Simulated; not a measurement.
**Is this Na2Be6Ag stable against decomposition?**

These are results of DFT PBE, scalar-relativistic, plane waves, PAW, not measurements. Settings: cutoff 420 eV, Γ-centred meshes spaced at most about 0.3 Å⁻¹, and about 0.25 Å⁻¹ or finer for metals (2π included), Gaussian smearing. No spin polarisation.

The zero of energy is the elements' standard structures at the same level; no fitted shifts are applied.

These are static total energies at zero pressure.

The competitors are the elements and 4 reference phases of this chemical system (from databases or known types: Be2Ag, Na3Ag, NaAg, NaAg2), relaxed at the same level; other known phases may be missing.

The candidate was reached from: a relaxed cell, shaken at random and relaxed again.

```
CELL_PARAMETERS angstrom
3.73115 -2.82268 0.00000
3.73115 2.82268 0.00000
-2.80029 0.00000 5.68242
ATOMIC_POSITIONS crystal
Na 0.69795 0.69795 0.13955
Na 0.30205 0.30205 0.86045
Be 0.34402 0.34402 0.38004
Be 0.27741 0.90046 0.40792
Be 0.65598 0.65598 0.61996
Be 0.72259 0.09954 0.59208
Be 0.09954 0.72259 0.59208
Be 0.90046 0.27741 0.40792
Ag 0.00000 0.00000 0.00000
```

Question: Where does it stand against these competitors?

Answer: Not stable. Its formation energy is 0.281 eV/atom. The lowest competing mixture at this composition is this:

```csv
phase,space group,source,share of atoms,ΔE_f (eV/atom)
Na,-,element,0.1667,-0.0014
Be,-,element,0.6667,0.000
NaAg2,Fd-3m (No. 227),COD,0.1667,-0.105
```

The lowest database cell of Na (-0.0014) lies slightly below the reference, hence the non-zero entry.

The mixture lies at -0.018 eV/atom, and the candidate lies 0.30 eV/atom above it. The candidate matches no cell in the subsets of the Crystallography Open Database and the Materials Project at hand. A phase this far over the hull is unlikely to be made.
